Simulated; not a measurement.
Sr₂ZrTiO₆:
```yaml
crystal:
  lattice:
    - [4.03105, 0.00000, 0.00000]
    - [0.00000, 4.03105, 0.00000]
    - [0.00000, 0.00000, 7.99493]
  atoms:
    - { symbol: Sr, position: [0.00000, 0.00000, 0.76418] }
    - { symbol: O, position: [0.50000, 0.50000, 0.76172] }
    - { symbol: Ti, position: [0.50000, 0.50000, 0.00000] }
    - { symbol: O, position: [0.50000, 0.00000, 0.00000] }
    - { symbol: O, position: [0.00000, 0.50000, 0.00000] }
    - { symbol: Sr, position: [0.00000, 0.00000, 0.23582] }
    - { symbol: O, position: [0.50000, 0.50000, 0.23828] }
    - { symbol: Zr, position: [0.50000, 0.50000, 0.50000] }
    - { symbol: O, position: [0.50000, 0.00000, 0.50000] }
    - { symbol: O, position: [0.00000, 0.50000, 0.50000] }
```

Relaxed with PBEsol.

### Question
Give the optical modes at the zone centre with their infrared activity from DFPT, the unnamed program at the PBEsol level (PAW).

### Answer
Transverse frequencies, without the LO–TO term; a row sums one degenerate level.

| ω (cm⁻¹) | degeneracy | IR ((D/Å)²/amu) | activity | symmetry |
|---|---|---|---|---|
| 212i | 2 | 160.17 | IR | Eu |
| 122i | 1 | 0.00 | IR-inactive | B2u |
| 118i | 1 | 63.20 | IR | A2u |
| 38i | 2 | 13.59 | IR | Eu |
| 72 | 2 | 0.00 | IR-inactive | Eg |
| 114 | 2 | 3.71 | IR | Eu |
| 150 | 2 | 18.83 | IR | Eu |
| 152 | 1 | 9.79 | IR | A2u |
| 153 | 1 | 0.00 | IR-inactive | A1g |
| 207 | 2 | 1.55 | IR | Eu |
| 248 | 1 | 2.72 | IR | A2u |
| 268 | 2 | 0.00 | IR-inactive | Eg |
| 279 | 1 | 0.00 | IR-inactive | B2u |
| 455 | 2 | 5.85 | IR | Eu |
| 494 | 1 | 0.72 | IR | A2u |
| 555 | 1 | 61.83 | IR | A2u |
| 641 | 2 | 69.96 | IR | Eu |
| 774 | 1 | 0.00 | IR-inactive | A1g |

### Question
How high does the top mode go among those that the LO–TO term moves?

### Answer
787 cm⁻¹ for q along x, 787 cm⁻¹ for q along y, 785 cm⁻¹ for q along z.

Space group P4/mmm. The start of the workflow was typed in or built on a structure type; neither database checked (COD, Materials Project) lists it. Its standing as an ambient phase is unchecked. Symmetry was held in the PBEsol relaxation. At this level the phase is dynamically unstable (imaginary phonons). The workflow began spin-polarised and lost its moments.

Potentials: the earlier of the program's two PAW sets. The files were generated under PBE; for other functionals the program regenerates the frozen cores, and for LDA and PBEsol the local potential too.
